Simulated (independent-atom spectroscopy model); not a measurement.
## X-ray reflectivity of GaP / CeO₂ / La₂O₃ / Pt / SrTiO₃

Calculated: specular X-ray reflectivity by Parratt recursion with Névot-Croce roughness and Henke factors; no beam divergence or background; θ is the grazing angle of incidence, not 2θ. Photon energy 17479.3 eV; layers from the top.

```
 layer  density (g/cm³)  thickness (nm)  roughness of its top (nm)
   GaP             4.02            3.59                       0.75
  CeO₂             6.62            23.6                       0.99
 La₂O₃             5.61            2.96                       0.43
    Pt            18.24            46.7                       0.99
SrTiO₃             5.12       substrate                       0.78
```

```csv
θ (°),log₁₀ R
0.06,-0.01
0.07,-0.02
0.08,-0.02
0.09,-0.03
0.1,-0.03
0.11,-0.04
0.12,-0.04
0.13,-0.05
0.14,-0.07
0.15,-0.10
0.16,-0.22
0.17,-2.28
0.18,-0.34
0.19,-0.40
0.2,-0.65
0.21,-0.45
0.22,-0.38
0.23,-0.47
0.24,-0.62
0.25,-0.67
0.26,-0.79
0.27,-1.00
0.28,-1.29
0.29,-1.46
0.3,-1.51
0.31,-1.59
0.32,-1.64
0.33,-2.01
0.34,-2.13
0.35,-2.00
0.36,-2.14
0.37,-2.11
0.38,-2.15
0.39,-2.72
0.4,-3.01
0.41,-2.54
0.42,-2.45
0.43,-2.71
0.44,-2.55
0.45,-2.81
```

The reflectivity stays below one half from 0.17° on. Away from its ends the grid shows 6 minima deeper than 0.02 in log₁₀ R, and log₁₀ R is -2.8 at 0.45°. Above the critical angle this step would barely resolve the fastest fringes.
